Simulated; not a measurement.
Sensitivity of the gradients in GaSb with phosphorus replacing Sb to the input

Cell: a supercell of GaSb (zinc blende type, F-43m) built from a COD entry (the entry's cell lengths or inner coordinates differ somewhat from later room-temperature determinations), with all atoms left at the host's positions.

```cif
data_Ga27Sb26P
_symmetry_space_group_name_H-M 'F-43m'
_symmetry_Int_Tables_number 216
_cell_length_a 18.3540
_cell_length_b 18.3540
_cell_length_c 18.3540
_cell_angle_alpha 90.000
_cell_angle_beta 90.000
_cell_angle_gamma 90.000
loop_
_atom_site_label
_atom_site_type_symbol
_atom_site_symmetry_multiplicity
_atom_site_Wyckoff_symbol
_atom_site_fract_x
_atom_site_fract_y
_atom_site_fract_z
Ga1 Ga 16 e 0.4167 0.0833 0.4167
Ga3 Ga 24 g 0.7500 0.0833 0.7500
Ga5 Ga 48 h 0.7500 0.9167 0.5833
Ga14 Ga 4 d 0.7500 0.7500 0.7500
Ga18 Ga 16 e 0.0833 0.5833 0.9167
P P 4 a 0.5000 0.0000 0.5000
Sb29 Sb 48 h 0.6667 0.0000 0.6667
Sb32 Sb 16 e 0.8333 0.8333 0.6667
Sb36 Sb 16 e 0.1667 0.6667 0.8333
Sb42 Sb 24 f 0.0000 0.6667 0.0000
```

One atom of each set is listed; the run and its k-mesh use a cell of 54 atoms with edges of 12.98, 12.98, 12.98 Å.

Reference run. Level of theory: DFT, PBE, plane waves and PAW, scalar-relativistic, 420 eV cutoff, Γ-centred 2×2×2 k-points, Fermi–Dirac smearing 0.01 eV.

Problem. The input is changed as follows: `kpoints.mp_grid.grid`: [2, 2, 2] → [1, 1, 1]. What happens to V_zz (10²¹ V/m²) and η?

Solution. 

| site | V_zz reference | η reference | V_zz changed | η changed |
| --- | --- | --- | --- | --- |
| Ga1 | 3.04 | 0.00 | 2.99 | 0.00 |
| Ga3 | 0.081 | 0.24 | -0.11 | 0.79 |
| Ga5 | 0.034 | 0.72 | -0.16 | 0.90 |
| Ga18 | <0.005 | – | -0.091 | 0.00 |
| P | 0.00 | – | 0.00 | – |
| Sb29 | 0.70 | 0.45 | -1.02 | 0.63 |
| Sb32 | 0.11 | 0.00 | 0.12 | 0.00 |
| Sb36 | 0.059 | 0.00 | 0.51 | 0.00 |
| Sb42 | -0.092 | 0.71 | -0.21 | 0.73 |

The largest change of V_zz along a kept axis is on Sb36, from 0.059 to 0.51. In per cent, |V_zz| changes by -2 on Ga (all sites that start above 2). On Sb29, Ga3, Ga5 the largest principal value lies along another axis in the second run, so the two V_zz can't be compared directly. Other sites without a gradient aren't listed. SCF iterations: 8 and 18. In the changed run the k-mesh is coarser than the standard one, so its values aren't converged ones.

On the reference run: The run isn't spin-polarised, and a state with spin may lie lower. The defect repeats with the cell of 54 atoms, so it feels its images: sites between two images don't show the values beside a lone defect, and zeros or small values of η there can come from the images' arrangement. The defect cell has no gap above 0.1 eV on its mesh, so the values can hang on the smearing and the k-mesh. Without spin–orbit coupling (the program notes it for Sb) the gradients can shift by some per cent, and by up to a factor of two, as the program warns. With these PAW files V_zz is typically within 2 to 3 % of all-electron values, but misses above 10 % occur on Sb. The neighbours have not yet relaxed around the defect (largest force 1.2 eV/Å), so a real crystal will differ.

Timing: of two timed runs behind this (inputs of 54 atoms), the shorter took 41 s of wall time and the longer 83 s, on 4 threads of Arm Neoverse V2. Launch command: `dft run input.yaml --threads 4 --pin off --max-ram 8192MiB --backend cpu --events-out ev --progress --plain --runs-dir out`. The machines were shared, and the program was a development build.
